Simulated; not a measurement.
CaSe:
```yaml
crystal:
  lattice:
    - [4.89841, 0.00000, 0.00000]
    - [-2.44921, 4.24215, 0.00000]
    - [0.00000, 0.00000, 33.00000]
  atoms:
    - { symbol: Ca, position: [0.33333, 0.66667, 0.45967] }
    - { symbol: Se, position: [0.66667, 0.33333, 0.45190] }
    - { symbol: Se, position: [0.33333, 0.66667, 0.54810] }
    - { symbol: Ca, position: [0.66667, 0.33333, 0.54033] }
```
Free-standing layer in the xy plane with vacuum along z and no interaction between images.

Relaxed with PBE. Special points in fractions of this cell's reciprocal vectors: Γ (0.000, 0.000, 0.000); M (0.500, 0.000, 0.000); K (0.333, 0.333, 0.000).

Task: List the band energies nearest the valence-band maximum at these points for plane-wave PAW PBE with spin–orbit coupling.

Result: In eV from the valence-band maximum; about four levels below and three above (degenerate sets whole), none deeper than 8.9 eV; points with the same levels are listed once.

```json
[
 {"k": "Γ", "below": "-0.38 -0.38 -0.08 -0.08", "above": "3.34 3.34 4.48 4.48"},
 {"k": "M", "below": "-0.21 -0.21 -0.04 -0.04", "above": "3.87 3.87 4.25 4.25"},
 {"k": "K", "below": "-0.16 -0.16 -0.09 -0.09", "above": "3.48 3.48 3.91 3.91"}
]
```

Space group P-3m1. The layer was typed in or built on a layer type; whether it exists free-standing was not checked. The PBE relaxation kept the symmetry of its start; its stability against distortions is not shown here.

Potentials: the later of the program's two PAW sets.
